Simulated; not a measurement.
A relaxed structure of Zr$_{3}$Si. Space group P6₃/mmc (No. 194), AFLOW prototype AB3_hP8_194_c_bf (D0_18, as in Na3As). All values below come from r2SCAN (plane waves to 500 eV, PAW, scalar-relativistic).

```cif
data_Si2Zr6
_chemical_formula_sum 'Zr6 Si2'
_space_group_name_H-M_alt 'P63/mmc'
_space_group_IT_number 194
_space_group_name_Hall '-P 6c 2c'
_cell_length_a 4.74459
_cell_length_b 4.74459
_cell_length_c 8.42319
_cell_angle_alpha 90.000
_cell_angle_beta 90.000
_cell_angle_gamma 120.000
loop_
_atom_site_label
_atom_site_type_symbol
_atom_site_symmetry_multiplicity
_atom_site_Wyckoff_symbol
_atom_site_fract_x
_atom_site_fract_y
_atom_site_fract_z
_atom_site_occupancy
Zr1 Zr 2 b 0.00000 0.00000 0.25000 1
Zr2 Zr 4 f 0.66667 0.33333 0.07961 1
Si1 Si 2 c 0.33333 0.66667 0.25000 1
```

| Item | Result |
|---|---|
| Volume per atom | 20.53 Å³ |
| Band gap | zero (metallic) |
| Density of states at the Fermi level | about 1.1 states/eV/atom (0.05 eV Fermi–Dirac broadening, 11×11×6 k-mesh) |
| Shortest distances | Si–Zr 2.74 Å; Zr–Zr 2.87 Å |
| k-mesh | 11×11×6 |

Band energies at high-symmetry points (eV from the Fermi level; labels of this space group; no spin-orbit coupling), from −5 eV up to 1.7 eV:

```
point                                                                                                          energies
-----  ----------------------------------------------------------------------------------------------------------------
Γ                         -4.17 -3.90 -3.90 -2.92 -2.92 -2.54 -2.02 -1.50 -1.50 -1.29 -1.09 -1.09 -0.86 -0.86 0.25 0.25
M      -4.39 -3.96 -3.44 -2.76 -2.75 -1.86 -1.84 -1.23 -1.11 -0.92 -0.67 -0.22 -0.18 0.07 0.25 0.37 0.50 0.52 0.91 1.13
K      -4.00 -3.54 -3.10 -3.10 -2.84 -2.84 -1.87 -1.28 -1.28 -0.93 -0.48 -0.48 -0.19 0.00 0.00 0.69 1.15 1.15 1.32 1.32
A                       -3.71 -3.71 -3.50 -3.50 -3.50 -3.50 -1.32 -1.32 -1.20 -1.20 -1.20 -1.20 -0.40 -0.40 -0.40 -0.40
L       -4.40 -4.40 -3.14 -3.14 -2.32 -2.32 -1.56 -1.56 -1.16 -1.16 -0.82 -0.82 0.09 0.09 0.19 0.19 1.26 1.26 1.63 1.63
H       -3.77 -3.77 -3.74 -3.74 -2.22 -2.22 -1.75 -1.75 -1.61 -1.61 -0.02 -0.02 0.17 0.17 0.21 0.21 1.04 1.04 1.32 1.32
```

No spin polarisation in the result.

The run could not lose the symmetry of its start.

The first start was generated by placing the elements on the sites of a structure type. Materials Project lists a structure of Zr3Si in the same space group, P6₃/mmc (No. 194); the sites were not compared with it, nor with measured phases.
